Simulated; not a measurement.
MgH2 (space group Pbcn)

```xyz
12
Lattice="4.4745 0.0000 0.0000 0.0000 5.3945 0.0000 0.0000 0.0000 4.8951" Properties=species:S:1:pos:R:3 pbc="T T T"
Mg     2.2372     4.4793     3.6713
Mg     2.2372     0.9153     1.2238
Mg     0.0000     3.6125     1.2238
Mg     0.0000     1.7820     3.6713
H      3.2656     4.8226     2.0612
H      1.2089     0.5720     2.8339
H      3.4461     3.2692     4.5087
H      1.0284     2.1253     0.3864
H      1.0284     3.2692     2.8339
H      3.4461     2.1253     2.0612
H      1.2089     4.8226     0.3864
H      3.2656     0.5720     4.5087
```

E(V) scan at fixed shape, V₀ the volume above. The atoms relax within the cell's symmetry.

The numbers are results of PBEsol (plane waves to 420 eV, PAW, scalar-relativistic), not measurements. k mesh 6×5×6 (Γ-centred), Fermi-Dirac smearing 0.05 eV. Energies are smeared free energies. With the shape held, the modulus is that of even scaling; a crystal free to change shape is softer. MgH2 was relaxed with its symmetry unable to fall. This structure of MgH2 comes from the Materials Project and wasn't matched to a measured cell, so whether it has been observed is unchecked; the measured ambient cells at hand have space group No. 136. The zero of ΔE is the relaxed starting cell.

```
V (Å³/atom)  ΔE (meV/atom)
-----------  -------------
9.256                  5.8
9.374                  3.7
9.492                  2.0
9.610                  0.9
9.728                  0.2
9.846                  0.0
9.965                  0.2
10.083                 0.8
10.201                 1.8
10.319                 3.2
10.437                 4.9
```

Q: What bulk modulus at fixed cell shape B₀ follows from a third-order Birch-Murnaghan fit?

A: 48.3 GPa.

Q: What is the fitted pressure derivative B₀′?

A: 3.1.

(Under strain, the slope of the energy per volume gives the stress and its curvature an elastic modulus.)
